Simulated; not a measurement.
Input:

Input:
```yaml
crystal:
  lattice:
    - [4.7040421852, 2.7158800219, 1.031535979]
    - [-4.7040421852, 2.7158800219, 1.031535979]
    - [0.0, -5.4317600438, 1.031535979]
  atoms:
    - { symbol: Ni, position: [0.661661096, 0.3971677217, 0.3971677217] }
    - { symbol: Ni, position: [0.3971677217, 0.661661096, 0.3971677217] }
    - { symbol: Ni, position: [0.3971677217, 0.3971677217, 0.661661096] }
    - { symbol: S, position: [0.7817429191, 0.1188502707, 0.1188502707] }
    - { symbol: S, position: [0.1188502707, 0.7817429191, 0.1188502707] }
    - { symbol: S, position: [0.1188502707, 0.1188502707, 0.7817429191] }
kpoints:
  mp_grid: { grid: [14, 14, 14] }
basis: { xc_grid: 2 }
hamiltonian:
  xc: pbesol
  pseudopotentials: { kind: paw }
scf:
  occupations: { method: gaussian, width: 0.05 }
relax:
  f_tol: 0.002
  max_steps: 60
  cell: { stress_tol: 0.015 }
output: { eigenvalues: true }
```

Output (shortened):

```
Pseudopotential: Ni, paw, valence charge 18
Pseudopotential: S, paw, valence charge 6
Functional definition: PBEsol
Crystal: 6 atoms, lattice volume = 79.071 Å³
Basis set: ecut = 420 eV, 1551 PW (Γ), exchange–correlation on 80×80×80 points (8 copies of the dense FFT grid, shifted against one another)
Bands: 44, of which v1, the nominal top of the filled ones, is band 36 counted from 1 (35 counted from 0)
Symmetry: 6 space group operations
Space group: R3m (ITA 160), of the structure as read, at distance tolerance 4.3e-5 Å
k-points: 288 of 2744 (time reversal used)
SCF iter   1: F=—  HF=-20072.452295 eV  |F-HF|=—  |Δ(HF+E_count)|=         —  Δρ=1.79e-2  dr2=1.41e-1  ethr=1.77e-3  ⟨swp⟩=6.3  Hψ=49566  notcnv=0  defer=148
preconditioner: auto → Kerker (q_TF=auto, 2.686 Å⁻¹)
SCF iter   2: F=—  HF=-20072.425356 eV  |F-HF|=—  |Δ(HF+E_count)|=   2.69e-2  Δρ=4.63e-3  dr2=1.52e-2  ethr=1.96e-4  ⟨swp⟩=2.2  Hψ=20633  notcnv=0  defer=853
SCF iter   3: F=—  HF=-20072.422285 eV  |F-HF|=—  |Δ(HF+E_count)|=   3.07e-3  Δρ=1.65e-3  dr2=3.23e-3  ethr=2.10e-5  ⟨swp⟩=2.1  Hψ=20071  notcnv=0  defer=853
SCF iter   4: F=—  HF=-20072.421386 eV  |F-HF|=—  |Δ(HF+E_count)|=   8.99e-4  Δρ=4.52e-4  dr2=2.76e-4  ethr=4.48e-6  ⟨swp⟩=2.0  Hψ=18627  notcnv=0  defer=853
SCF iter   5: F=—  HF=-20072.421363 eV  |F-HF|=—  |Δ(HF+E_count)|=   2.29e-5  Δρ=1.69e-4  dr2=1.98e-5  ethr=3.84e-7  ⟨swp⟩=2.0  Hψ=18524  notcnv=0  defer=853
SCF iter   6: F=—  HF=-20072.421370 eV  |F-HF|=—  |Δ(HF+E_count)|=   7.24e-6  Δρ=8.13e-5  dr2=6.83e-6  ethr=2.75e-8  ⟨swp⟩=2.0  Hψ=18972  notcnv=0  defer=853
SCF iter   7: F=—  HF=-20072.421370 eV  |F-HF|=—  |Δ(HF+E_count)|=   2.86e-7  Δρ=3.00e-5  dr2=7.16e-7  ethr=9.49e-9  ⟨swp⟩=2.0  Hψ=19627  notcnv=0  defer=853
SCF iter   8: F=-20072.421369 eV  HF=-20072.421369 eV  |F-HF|=1.35e-8  |Δ(HF+E_count)|=   1.33e-7  Δρ=9.09e-6  dr2=4.54e-8  ethr=1.39e-10  ⟨swp⟩=9.4  Hψ=57639  notcnv=0
SCF 1 converged in 8 iterations: F = -20072.421369 eV  dr2 = 4.54e-8
relax step   1: F+E_penalty+E_count = -20072.42136943 eV  Δ(F+E_penalty+E_count) = +0.000e0 eV  max|allowed force component| = 6.077e-3 eV/Å  Δτ_max = 0.0000 Å  P = -0.016 GPa  Ω = 79.071 Å³  (8 SCF iters, dr2 threshold 1.00e-7 eV, accepted)
Crystal: 6 atoms, lattice volume = 79.068 Å³
iter 1 solved again at ethr=3.60e-9 eV; its pass at ethr=3.10e-3 eV (dr2=2.59e-6 eV) is discarded
SCF iter   1: F=—  HF=-20072.421369 eV  |F-HF|=—  |Δ(HF+E_count)|=         —  Δρ=6.02e-5  dr2=2.39e-6  ethr=3.60e-9  ⟨swp⟩=2.1  Hψ=53287  notcnv=0
preconditioner: auto → Kerker (q_TF=auto, 2.686 Å⁻¹)
SCF iter   2: F=—  HF=-20072.421379 eV  |F-HF|=—  |Δ(HF+E_count)|=   1.02e-5  Δρ=3.20e-5  dr2=9.10e-7  ethr=3.32e-9  ⟨swp⟩=1.0  Hψ=12672  notcnv=0
SCF iter   3: F=—  HF=-20072.421379 eV  |F-HF|=—  |Δ(HF+E_count)|=   2.49e-7  Δρ=5.58e-6  dr2=5.92e-8  ethr=1.26e-9  ⟨swp⟩=2.0  Hψ=17812  notcnv=0
SCF iter   4: F=—  HF=-20072.421379 eV  |F-HF|=—  |Δ(HF+E_count)|=   1.38e-8  Δρ=3.40e-6  dr2=6.06e-9  ethr=8.23e-11  ⟨swp⟩=2.0  Hψ=18651  notcnv=0
iter 5 did not close the SCF: its close was put off for the readings that it lacked (scf_convergence_deferred on its scf_iter line)
SCF iter   5: F=-20072.421379 eV  HF=-20072.421379 eV  |F-HF|=9.13e-10  |Δ(HF+E_count)|=   1.15e-9  Δρ=1.36e-6  dr2=1.20e-9  ethr=8.42e-12  ⟨swp⟩=2.1  Hψ=19092  notcnv=0
SCF iter   6: F=-20072.421379 eV  HF=-20072.421379 eV  |F-HF|=3.27e-11  |Δ(HF+E_count)|=  1.60e-10  Δρ=3.43e-7  dr2=1.12e-10  ethr=1.67e-12  ⟨swp⟩=2.0  Hψ=39765  notcnv=0
SCF 2 converged in 6 iterations: F = -20072.421379 eV  dr2 = 1.12e-10
relax step   2: F+E_penalty+E_count = -20072.42137897 eV  Δ(F+E_penalty+E_count) = -9.535e-6 eV  max|allowed force component| = 4.430e-3 eV/Å  Δτ_max = 0.0002 Å  P = -0.011 GPa  Ω = 79.068 Å³  energy of the carried Pulay correction = +7.595e-7 eV  (6 SCF …
Crystal: 6 atoms, lattice volume = 79.055 Å³
iter 1 solved again at ethr=4.14e-9 eV; its pass at ethr=3.10e-3 eV (dr2=2.98e-6 eV) is discarded
SCF iter   1: F=—  HF=-20072.421378 eV  |F-HF|=—  |Δ(HF+E_count)|=         —  Δρ=8.97e-5  dr2=2.88e-6  ethr=4.14e-9  ⟨swp⟩=2.0  Hψ=53232  notcnv=0
preconditioner: auto → Kerker (q_TF=auto, 2.686 Å⁻¹)
SCF iter   2: F=—  HF=-20072.421388 eV  |F-HF|=—  |Δ(HF+E_count)|=   1.00e-5  Δρ=4.37e-5  dr2=9.95e-7  ethr=4.00e-9  ⟨swp⟩=1.0  Hψ=12672  notcnv=0
SCF iter   3: F=—  HF=-20072.421387 eV  |F-HF|=—  |Δ(HF+E_count)|=   2.91e-7  Δρ=7.67e-6  dr2=5.12e-8  ethr=1.38e-9  ⟨swp⟩=2.1  Hψ=17512  notcnv=0
SCF iter   4: F=—  HF=-20072.421387 eV  |F-HF|=—  |Δ(HF+E_count)|=   1.36e-8  Δρ=3.08e-6  dr2=4.25e-9  ethr=7.11e-11  ⟨swp⟩=2.0  Hψ=18616  notcnv=0
iter 5 did not close the SCF: its close was put off for the readings that it lacked (scf_convergence_deferred on its scf_iter line)
SCF iter   5: F=-20072.421387 eV  HF=-20072.421387 eV  |F-HF|=2.29e-10  |Δ(HF+E_count)|=  3.09e-10  Δρ=1.03e-6  dr2=4.37e-10  ethr=5.90e-12  ⟨swp⟩=2.1  Hψ=18188  notcnv=0
SCF iter   6: F=-20072.421387 eV  HF=-20072.421387 eV  |F-HF|=3.64e-12  |Δ(HF+E_count)|=  1.46e-11  Δρ=2.25e-7  dr2=3.13e-11  ethr=1.00e-12  ⟨swp⟩=2.5  Hψ=39770  notcnv=0
SCF 3 converged in 6 iterations: F = -20072.421387 eV  dr2 = 3.13e-11
relax step   3: F+E_penalty+E_count = -20072.42138745 eV  Δ(F+E_penalty+E_count) = -8.484e-6 eV  max|allowed force component| = 1.218e-3 eV/Å  Δτ_max = 0.0003 Å  P = +0.008 GPa  Ω = 79.055 Å³  energy of the carried Pulay correction = +3.564e-6 eV  (6 SCF …
Crystal: 6 atoms, lattice volume = 79.055 Å³
iter 1 solved again at ethr=2.28e-7 eV; its pass at ethr=3.10e-3 eV (dr2=1.64e-4 eV) is discarded
SCF iter   1: F=—  HF=-20072.421371 eV  |F-HF|=—  |Δ(HF+E_count)|=         —  Δρ=1.10e-6  dr2=4.23e-10  ethr=2.28e-7  ⟨swp⟩=3.1  Hψ=87149  notcnv=0
preconditioner: auto → Kerker (q_TF=auto, 2.686 Å⁻¹)
SCF iter   2: F=—  HF=-20072.421383 eV  |F-HF|=—  |Δ(HF+E_count)|=   1.24e-5  Δρ=8.74e-7  dr2=3.36e-10  ethr=1.00e-12  ⟨swp⟩=3.6  Hψ=34767  notcnv=0
SCF iter   3: F=—  HF=-20072.421383 eV  |F-HF|=—  |Δ(HF+E_count)|=  3.64e-11  Δρ=4.64e-7  dr2=9.40e-11  ethr=1.00e-12  ⟨swp⟩=1.0  Hψ=12672  notcnv=0
SCF iter   4: F=—  HF=-20072.421383 eV  |F-HF|=—  |Δ(HF+E_count)|=  7.28e-12  Δρ=3.11e-7  dr2=4.16e-11  ethr=1.00e-12  ⟨swp⟩=1.0  Hψ=12672  notcnv=0
SCF iter   5: F=—  HF=-20072.421383 eV  |F-HF|=—  |Δ(HF+E_count)|=  7.28e-12  Δρ=1.47e-7  dr2=9.40e-12  ethr=1.00e-12  ⟨swp⟩=1.0  Hψ=12672  notcnv=0
iter 6 did not close the SCF: its close was put off for the readings that it lacked (scf_convergence_deferred on its scf_iter line)
SCF iter   6: F=-20072.421383 eV  HF=-20072.421383 eV  |F-HF|=3.64e-12  |Δ(HF+E_count)|=    0.00e0  Δρ=5.81e-8  dr2=1.47e-12  ethr=1.00e-12  ⟨swp⟩=1.0  Hψ=12672  notcnv=0
iter 7 did not close the SCF: its close was put off for the readings that it lacked (scf_convergence_deferred on its scf_iter line)
SCF iter   7: F=-20072.421383 eV  HF=-20072.421383 eV  |F-HF|=0.00e0  |Δ(HF+E_count)|=  3.64e-12  Δρ=2.28e-8  dr2=2.38e-13  ethr=1.00e-12  ⟨swp⟩=1.0  Hψ=12672  notcnv=0
iter 8 did not close the SCF: its close was put off for the readings that it lacked (scf_convergence_deferred on its scf_iter line)
SCF iter   8: F=-20072.421383 eV  HF=-20072.421383 eV  |F-HF|=3.64e-12  |Δ(HF+E_count)|=  3.64e-12  Δρ=9.97e-9  dr2=4.58e-14  ethr=1.00e-12  ⟨swp⟩=1.0  Hψ=12672  notcnv=0
iter 9 did not close the SCF: its close was put off for the readings that it lacked (scf_convergence_deferred on its scf_iter line)
SCF iter   9: F=-20072.421383 eV  HF=-20072.421383 eV  |F-HF|=0.00e0  |Δ(HF+E_count)|=  3.64e-12  Δρ=1.05e-9  dr2=1.09e-15  ethr=1.00e-12  ⟨swp⟩=1.0  Hψ=12672  notcnv=0
SCF iter  10: F=-20072.421383 eV  HF=-20072.421383 eV  |F-HF|=3.64e-12  |Δ(HF+E_count)|=  7.28e-12  Δρ=2.32e-10  dr2=3.25e-17  ethr=1.00e-12  ⟨swp⟩=2.0  Hψ=35985  notcnv=0
SCF 4 converged in 10 iterations: F = -20072.421383 eV  dr2 = 3.25e-17
relax step   4: F+E_penalty+E_count = -20072.42138305 eV  Δ(F+E_penalty+E_count) = +4.400e-6 eV  max|allowed force component| = 1.216e-3 eV/Å  Δτ_max = 0.0000 Å  P = +0.008 GPa  Ω = 79.055 Å³  stress off target by 1.05e-2 GPa  SCF on the basis re-selected at …
basis re-selected at this cell: Δ(F+E_penalty+E_count) = +4.400e-6 eV, ΔP = +0.000 GPa vs the last step
the relaxation is at rest under the 6 symmetry operations that the run kept from its start: a minimum is not shown …
SCF converged after 10 iterations
Stability not checked: this state was not tested for a lower state beside it, because too few of the mixer's solves of this state at the end of the SCF gave a …
Free energy (F): -20072.421383 eV
Harris-Foulkes:  -20072.421383 eV  (|F-HF|=3.64e-12)
Internal energy: -20072.418183 eV  (E = F + TS)
E sigma→0 (E₀):  -20072.419783 eV
Entropy (-TS):   -0.003200 eV (-0.533 meV/atom)
Fermi energy:    13.354352 eV
--- Per-component energies (eV) ---
  E_band       = -1040.374966
  E_kinetic    = 1176.628685
  E_local      = -13925.570326  (includes V_loc(G=0)·N_el)
  E_nonlocal   = 2001.482363
  E_hartree    = 5947.056383
  E_xc         = -544.671965
  E_vxc        = -594.151149  (∫ρ·V_xc dr)
  E_paw        = -6541.622733  (= ΣΔE_a)
  E_vpaw       = -1592.878850  (= ΣTr[D̂ρ^β])
  E_aug_tail   = 0.001545  (compensation charges beyond the density's cutoff)
  E_ewald      = -8186.499850
  E_core_change = 0.777714  (= ΣΔE_core)
  E_smearing   = -0.003200  (= −TS)
  E_closure    = 0.000000  (closes the sum)
  Σ components = -20072.421383   (vs F -20072.421383, Δ=0.00e0)
  [band-id]    e_kinetic+e_local+e_nonlocal+2·e_hartree+e_vxc+e_vpaw+e_augmentation_tail = -1040.374966   (vs E_band -1040.374966, Δ=-4.66e-9)
--- Forces (eV/Å), atoms counted from 1 ---
  atom   1  Ni     0.00012750     0.00007361    -0.00121615
  atom   2  Ni    -0.00012750     0.00007361    -0.00121615
  atom   3  Ni     0.00000000    -0.00014723    -0.00121615
  atom   4  S      0.00093738     0.00054119     0.00121615
  atom   5  S     -0.00093738     0.00054119     0.00121615
  atom   6  S      0.00000000    -0.00108239     0.00121615
  max |Σ_I F_I| component: 8.29e-10 eV/Å
--- Stress (GPa, compression-positive) ---
        0.010543       0.000000       0.000000
        0.000000       0.010543       0.000000
        0.000000       0.000000       0.003570
  P = ⅓ Tr σ = 0.0082 GPa (0.082 kbar)
--- Band table (eV; the first three rows and the last of 288) ---
  k-point 0: bands = ["-90.1135", "-90.1046", "-90.1046", "-50.7508", "-50.7508", "-50.7189", "-50.7082", "-50.6991", "-50.6991", "-50.5982", "-50.5262", "-50.5262", "-2.7997", "-0.4983", "-0.4983", "6.4448", "6.4690", "6.4690", "7.4786", "8.9474", "8.9474", …
  k-point 1: bands = ["-90.1134", "-90.1046", "-90.1046", "-50.7508", "-50.7507", "-50.7189", "-50.7087", "-50.6996", "-50.6996", "-50.5981", "-50.5262", "-50.5262", "-2.7322", "-0.4753", "-0.4697", "6.3380", "6.4985", "6.6823", "7.5508", "8.8242", "8.8272", …
  k-point 2: bands = ["-90.1134", "-90.1045", "-90.1045", "-50.7506", "-50.7506", "-50.7187", "-50.7101", "-50.7009", "-50.7009", "-50.5980", "-50.5261", "-50.5261", "-2.5338", "-0.4095", "-0.3871", "6.3159", "6.5929", "7.0015", "7.7383", "8.4766", "8.5194", …
  k-point 287: bands = ["-90.1130", "-90.1042", "-90.1042", "-50.7499", "-50.7499", "-50.7181", "-50.7175", "-50.7085", "-50.7085", "-50.5973", "-50.5258", "-50.5258", "-0.2773", "-0.2438", "-0.2438", "5.6393", "6.1083", "6.1083", "7.3949", "7.9712", …
--- Relaxed structure (3 steps of the walk, 3 accepted, 1 SCFs on fresh bases) ---
  F+E_penalty+E_count = -20072.42138305 eV   max|allowed force component| = 1.216e-3 eV/Å   (the final SCF, on the basis selected at the relaxed cell)
  cell:  # Å, volume = 79.0545 Å³
    - [4.70282150294046, 2.715175260673435, 1.031856000933579]
    - [-4.70282150294046, 2.715175260673435, 1.031856000933579]
    - [0.0, -5.4303505213468695, 1.0318560009335789]
  atoms:
    - { symbol: Ni, position: [0.661642719182498, 0.3970820568980815, 0.39708205689808157] }
    - { symbol: Ni, position: [0.3970820568980815, 0.661642719182498, 0.39708205689808157] }
    - { symbol: Ni, position: [0.3970820568980815, 0.3970820568980815, 0.6616427191824981] }
    - { symbol: S, position: [0.7817890239193148, 0.11892207150101225, 0.11892207150101222] }
    - { symbol: S, position: [0.11892207150101225, 0.7817890239193148, 0.11892207150101222] }
    - { symbol: S, position: [0.11892207150101217, 0.11892207150101217, 0.7817890239193148] }
```

Cost: around 9 core-minutes (rough) on shared cores.

The workflow started from a Materials Project entry (that database holds measured and hypothetical structures alike); the Crystallography Open Database files this formula in space group No. 160, but the cells were not matched. Its standing as an ambient phase is unchecked. The cell was relaxed with PBEsol under the symmetry of its start; whether a distortion lowers the energy is not shown. The run is not spin-polarised.

Potentials: the later of the program's two PAW sets.

The program is a plane-wave DFT code.
